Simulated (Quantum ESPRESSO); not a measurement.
Field gradients of Mg3NF3 from PBE PAW (JTH datasets; density from pw.x of a modified build of Quantum ESPRESSO, gradients reconstructed from it by a script). The input of pw.x:

```
&CONTROL
  calculation = 'scf'
  prefix = 'x'
  pseudo_dir = './pseudo'
  outdir = './out'
  tprnfor = .true.
/
&SYSTEM
  ibrav = 0
  nat = 7
  ntyp = 3
  ecutwfc = 50
  ecutrho = 200
  occupations = 'fixed'
  nbnd = 32
/
&ELECTRONS
  conv_thr = 1e-11
/
ATOMIC_SPECIES
Mg 24.305 Mg.GGA_PBE-JTH.UPF
N 14.007 N.GGA_PBE-JTH.UPF
F 18.998 F.GGA_PBE-JTH.UPF
CELL_PARAMETERS angstrom
    4.201150000000     0.000000000000     0.000000000000
    0.000000000000     4.201150000000     0.000000000000
    0.000000000000     0.000000000000     4.201150000000
ATOMIC_POSITIONS crystal
Mg     0.500000000000     0.000000000000     0.500000000000
Mg     0.000000000000     0.500000000000     0.500000000000
Mg     0.500000000000     0.500000000000     0.000000000000
N      0.500000000000     0.500000000000     0.500000000000
F      0.000000000000     0.500000000000     0.000000000000
F      0.500000000000     0.000000000000     0.000000000000
F      0.000000000000     0.000000000000     0.500000000000
K_POINTS automatic
5 5 5 0 0 0
```
The geometry is a computed Materials Project entry, not a measured one. It is Mg3NF3 in Pm-3m; whether this form has been observed was not checked. Stability against distortions was not tested.

Vzz is the sum of three terms, each taken along its main axis: the smooth valence density, the ions (nucleus and frozen core) with the augmentation charges of all other spheres, and the all-electron minus smooth density in the atom's own sphere. The split hangs on the datasets.  Cores are frozen. Against all-electron runs on small test molecules, this scheme's |Vzz| missed by −6 to +4 % (−29 % in KF) on F. Mg had no test against all-electron runs.

| site | smooth valence density | ions and other spheres | own sphere | Vzz (a.u.) |
|---|---|---|---|---|
| Mg (atoms 1, 2, 3) | -0.042 | 0.006 | [?] | [?] |
| F (atoms 5, 6, 7) | 0.114 | -0.206 | [?] | [?] |

**Question.** What belongs in the gaps?

**Answer.** 
- Mg (atoms 1, 2, 3), own sphere: -0.425
- Mg (atoms 1, 2, 3), Vzz (a.u.): -0.460
- F (atoms 5, 6, 7), own sphere: -0.417
- F (atoms 5, 6, 7), Vzz (a.u.): -0.509
